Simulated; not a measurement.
Input file for the program:

Input:
```yaml
crystal:
  lattice:
    - [-1.9206631985, 1.9225710374, 2.6031791482]
    - [1.9206631985, -1.9225710374, 2.6031791482]
    - [1.9206631985, 1.9225710374, -2.6031791482]
  atoms:
    - { symbol: Pr, position: [0.0, 0.5, 0.5] }
kpoints:
  mp_grid: { grid: [15, 15, 15] }
hamiltonian:
  xc: r2scan
  pseudopotentials: { kind: paw }
magnetization: { spin_polarized: true }
scf:
  occupations: { method: gaussian, width: 0.1 }
relax:
  f_tol: 0.01
  max_steps: 60
  cell: { stress_tol: 0.004 }
output: { eigenvalues: true, populations: true }
```

Output (shortened):

```
Pr: projections on atomic orbitals take those of the free atom [Kr 4d10] 4f3 5s2 5p6 5d0 6s2, of charge +0.00 (hamiltonian.pseudopotentials.projection_atoms) …
Pseudopotential: Pr, paw, valence charge 13
Functional definition: r2SCAN
Crystal: 1 atoms, lattice volume = 38.450 Å³
Basis set: ecut = 500 eV, 941 PW (Γ), exchange–correlation on 120×120×120 points (64 copies of the dense FFT grid, shifted against one another)
Bands: 16, of which v1, the nominal top of the filled ones, is band 7 counted from 1 (6 counted from 0)
Symmetry: 8 space group operations
Space group: Immm (ITA 71), of the structure as read, at distance tolerance 3.4e-5 Å
k-points: 512 of 3375
Mixer restart at iter 1: flushing history
Mixer restart at iter 2: flushing history
Mixer restart at iter 3: flushing history
Mixer restart at iter 13: flushing history
Mixer restart at iter 16: flushing history
Mixer restart at iter 19: flushing history
Mixer restart at iter 20: flushing history
Mixer restart at iter 21: flushing history
Mixer restart at iter 25: flushing history
SCF 1 converged in 34 iterations: F = -6948.689812 eV  dr2 = 3.21e-8
relax step   1: F+E_penalty+E_count = -6948.68981232 eV  Δ(F+E_penalty+E_count) = +0.000e0 eV  max|allowed force component| = 0.000e0 eV/Å  Δτ_max = 0.0000 Å  P = -0.020 GPa  Ω = 38.450 Å³  (34 SCF iters, dr2 threshold 1.00e-7 eV, accepted)
Crystal: 1 atoms, lattice volume = 38.431 Å³
Starting moments: …; this step starts from the density that it was given
SCF 2 converged in 10 iterations: F = -6948.689818 eV  dr2 = 1.12e-9
relax step   2: F+E_penalty+E_count = -6948.68981809 eV  Δ(F+E_penalty+E_count) = -5.777e-6 eV  max|allowed force component| = 0.000e0 eV/Å  Δτ_max = 0.0000 Å  P = -0.013 GPa  Ω = 38.431 Å³  energy of the carried Pulay correction = +1.614e-6 eV  (10 SCF …
Crystal: 1 atoms, lattice volume = 38.401 Å³
SCF 3 converged in 12 iterations: F = -6948.689822 eV  dr2 = 7.22e-10
relax step   3: F+E_penalty+E_count = -6948.68982236 eV  Δ(F+E_penalty+E_count) = -4.271e-6 eV  max|allowed force component| = 0.000e0 eV/Å  Δτ_max = 0.0000 Å  P = +0.001 GPa  Ω = 38.401 Å³  energy of the carried Pulay correction = +4.108e-6 eV  (12 SCF …
Crystal: 1 atoms, lattice volume = 38.401 Å³
SCF 4 converged in 18 iterations: F = -6948.689819 eV  dr2 = 6.15e-15
relax step   4: F+E_penalty+E_count = -6948.68981877 eV  Δ(F+E_penalty+E_count) = +3.590e-6 eV  max|allowed force component| = 0.000e0 eV/Å  Δτ_max = 0.0000 Å  P = +0.001 GPa  Ω = 38.401 Å³  stress off target by 1.71e-3 GPa  SCF on the basis re-selected at …
the relaxation's final electronic state is not compared with the one that a single-point calculation of its input finds at the relaxed geometry …
SCF converged after 18 iterations
Stability not checked (another_mixer)
Magnetization: 3.0702 μB (8.0351 up, 4.9649 down)
Absolute magnetization: 3.0989 μB (∫|ρ↑−ρ↓|, with the PAW one-centre terms)
Spin contamination: 0.0480 ħ² per cell (⟨S²⟩ above its minimum at these occupations)
Per-site moments (μB) at R_I (Å): [(2.753368654486327, 1.5517140096054578)]
Free energy (F): -6948.689819 eV
Harris-Foulkes:  -6948.689819 eV  (|F-HF|=1.82e-12)
Internal energy: -6948.680786 eV  (E = F + TS)
E sigma→0 (E₀):  -6948.685303 eV
Entropy (-TS):   -0.009032 eV (-9.032 meV/atom)
Fermi energy:    10.761235 eV
--- Per-component energies (eV) ---
  E_band       = -46.559522
  E_kinetic    = 334.239671
  E_local      = -664.859396  (includes V_loc(G=0)·N_el)
  E_nonlocal   = 74.958961
  E_hartree    = 231.337870
  E_xc         = -212.768375
  E_vxc        = -267.828912  (∫ρ·V_xc dr)
  E_paw        = -5670.040335  (= ΣΔE_a)
  E_vpaw       = 0.328836  (= ΣTr[D̂ρ^β])
  E_aug_tail   =  0.000000  (compensation charges beyond the density's cutoff)
  E_vtau       = 13.925579  (kinetic-family band-sum trace: ∫τ·v_τ [+ j·A + Jᵃ·Aᵃ] dr)
  E_ewald      = -1041.655495
  E_core_change = 0.106312  (= ΣΔE_core)
  E_smearing   = -0.009032  (= −TS)
  E_closure    = 0.000000  (closes the sum)
  Σ components = -6948.689819   (vs F -6948.689819, Δ=0.00e0)
--- Forces (eV/Å), atoms counted from 1 ---
  atom   1  Pr     0.00000000     0.00000000     0.00000000
  max |Σ_I F_I| component: 0.0 eV/Å
--- Stress (GPa, compression-positive) ---
        0.000363       0.000000       0.000000
        0.000000       0.001711       0.000000
        0.000000       0.000000       0.000459
  P = ⅓ Tr σ = 0.0008 GPa (0.008 kbar)
--- Band table (eV; the first three rows and the last of 1024) ---
  k-point 0 ↑: bands = ["-26.4300", "-7.5902", "-7.5901", "-7.5198", "6.5613", "10.1485", "10.1486", "10.2815", "12.0949", "12.0953", "12.2397", "12.2398", "12.4852", "12.4962", "13.1681", "14.3402"]
  k-point 1 ↑: bands = ["-26.4233", "-7.6379", "-7.6030", "-7.5366", "6.7252", "10.1393", "10.1528", "10.2536", "11.9560", "12.1664", "12.1692", "12.2209", "12.4977", "12.6628", "13.2051", "14.1718"]
  k-point 2 ↑: bands = ["-26.4042", "-7.7694", "-7.6393", "-7.5838", "7.1907", "10.1121", "10.1598", "10.1664", "11.6329", "12.0839", "12.1698", "12.3525", "12.5349", "13.0208", "13.3488", "13.6336"]
  k-point 511 ↓: bands = ["-24.9276", "-7.3442", "-6.9841", "-6.9598", "9.0519", "10.5412", "13.0814", "13.0907", "13.1921", "13.2971", "13.9289", "14.4155", "14.4159", "15.7139", "16.9387", "17.7457"]
--- Relaxed structure (3 steps of the walk, 3 accepted, 1 SCFs on fresh bases) ---
  F+E_penalty+E_count = -6948.68981877 eV   max|allowed force component| = 0.000e0 eV/Å   (the final SCF, on the basis selected at the relaxed cell)
  cell:  # Å, volume = 38.4012 Å³
    - [-1.9206935427679408, 1.9206342353518093, 2.602445015051239]
    - [1.9206935427679408, -1.9206342353518093, 2.602445015051239]
    - [1.9206935427679408, 1.9206342353518093, -2.602445015051239]
  atoms:
    - { symbol: Pr, position: [0.0, 0.5, 0.5] }
--- Löwdin populations: 1 site ---
  site symbol       q [e]    m [muB]
     0     Pr     12.9753     3.0597
  spilling = 0.001897 (of n_electrons = 13.000000)
```

Cost: very roughly 9 core-minutes on shared cores.

The relaxed cell has space group I4/mmm (body-centred tetragonal) within a small tolerance; the input cell is slightly orthorhombic, so the log reads it as Immm. The first step of the workflow began from a Materials Project structure, measured or hypothetical; the Crystallography Open Database copy checked does not list it. It is not the phase usual at ambient conditions (space group No. 194). Symmetry was held in the r²SCAN relaxation; its stability against distortions is not shown here. The run shown started spin-polarised, from a moment on Pr that is left out of the input above, and ended ferromagnetic; the last run of the workflow is ferromagnetic, the only order run, not a proven ground state. The cell computed holds one magnetic atom, so no antiferromagnetic order was within reach. The 4f shell is in the valence, and the state reached may lie above the lowest one. No Hubbard U is applied. Spin–orbit coupling is left out wherever it is not named.

Potentials: the later of the program's two PAW sets.

The program is a plane-wave DFT code.
